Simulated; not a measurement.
HfO2 in space group P4_2/nmc (No. 137; Hf on 2a, O on 4d) at seven volumes, PBEsol in a plane-wave PAW code, shape and atoms relaxed at each. One row is withheld.

| V (Å³/atom) | P (GPa) | gap on the k-mesh (eV) |
|---|---|---|
| 9.973 | ? | ? |
| 10.302 | 14.39 | 4.42 |
| 10.631 | 6.50 | 4.49 |
| 10.960 | 0.00 | 4.57 |
| 11.288 | -5.30 | 4.58 |
| 11.617 | -9.51 | 4.60 |
| 11.946 | -12.81 | 4.62 |

Problem. Fit the shown pressures and predict the withheld one.

Solution. Third-order Birch–Murnaghan: P = (3/2)B₀(x^(7/2) − x^(5/2))[1 + (3/4)(B′ − 4)(x − 1)] with x = (V₀/V)^(2/3). Least squares on the six rows gives V₀ = 10.958 Å³/atom, B₀ = 193.8 GPa, B′ = 6.06. At V = 9.973, x = 1.0648 and P = 24.25 GPa. The run itself gave 23.92 GPa.

Problem. Do the same for the gap.

Solution. A parabola in y = ln(V/V₀) gives E_g = 4.55 + (1.5)y + (-9)y² eV; at y = -0.0942 that is 4.32 eV. The run gave 4.36 eV.

This is a known high-temperature phase of the composition, computed here at zero temperature, at the pressures listed. The cell was relaxed with PBEsol under the symmetry of its start; whether a distortion lowers the energy is not shown. No spin polarisation was allowed. Scalar-relativistic: spin–orbit coupling is off unless named, which matters more the heavier the elements.

Potentials: the earlier of the program's two PAW sets. The files were generated under PBE; for other functionals the program regenerates the frozen cores, and for LDA and PBEsol the local potential too.
